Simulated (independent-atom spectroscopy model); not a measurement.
# Tl₃CrF₆: electron backscattering and penetration

Material: Tl₃CrF₆, density 7.147 g/cm³ (from a DFT-relaxed cell). Monte Carlo simulation with 6000 electron tracks, free-atom Dirac elastic cross sections and the Joy-Luo stopping power; no straggling, secondaries or channelling.

Beam tilt 0° from the normal.

| beam (keV) | backscatter coefficient | mean exit energy / beam energy | depth holding 99 % of tracks (nm) | median deposition depth (nm) | radius holding 90 % of exits (nm) |
| --- | --- | --- | --- | --- | --- |
| 2 | 0.37 | 0.71 | 49 | 15 | 22 |
| 20 | 0.43 | 0.75 | 1400 | 410 | 720 |
| 30 | 0.44 | 0.76 | 2600 | 750 | 1400 |

Run: 1.4 s of CPU time on 1 thread of Intel(R) Xeon(R) Processor @ 2.60GHz (shared host), peak memory 0.87 GiB.
